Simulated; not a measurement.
hypothetical Al$_{2}$O$_{3}$ (space group Cc)

```yaml
crystal:
  lattice:
    - [4.91118, -2.76511, 0.00000]
    - [4.91118, 2.76511, 0.00000]
    - [-3.09151, 0.00000, 4.78713]
  atoms:
    - { symbol: Al, position: [0.00563, 0.15884, 0.51726] }
    - { symbol: Al, position: [0.15884, 0.00563, 0.01726] }
    - { symbol: Al, position: [0.68815, 0.79965, 0.49222] }
    - { symbol: Al, position: [0.79965, 0.68815, 0.99222] }
    - { symbol: O, position: [0.01933, 0.30516, 0.88469] }
    - { symbol: O, position: [0.30516, 0.01933, 0.38469] }
    - { symbol: O, position: [0.86900, 0.87640, 0.86353] }
    - { symbol: O, position: [0.87640, 0.86900, 0.36353] }
    - { symbol: O, position: [0.43425, 0.76056, 0.86734] }
    - { symbol: O, position: [0.76056, 0.43425, 0.36734] }
```

These are PBE (plane waves to 420 eV, PAW, scalar-relativistic) values and carry that method's errors. Harmonic phonons by density-functional perturbation theory on a 6×6×6 k mesh, in cm⁻¹; i marks imaginary ones, q is in fractions of the reciprocal vectors of the cell shown, and the three acoustic modes at Γ are left out. The non-analytic (LO-TO) term is not included, so polar modes at Γ have their transverse values. Al2O3 was placed on the given prototype; in this space group it isn't among the measured cells at hand, so it is a hypothetical phase, unless it forms under other conditions; the measured ambient cells at hand have space group No. 167. Al2O3 was relaxed with its symmetry unable to fall.

Question: Does any mode at Γ come out imaginary?

Answer: No imaginary mode at these points (lowest 81 cm⁻¹ at Γ); other wave vectors were not tested.

Question: Predict the phonon wavenumbers at Γ.

Answer: 
```csv
q,wavenumbers (cm⁻¹)
Γ,"81, 151, 160, 179, 211, 254, 285, 292, 356, 371, 376, 407, 535, 559, 596, 604, 625, 640, 641, 659, 692, 723, 728, 746, 751, 918, 923"
```
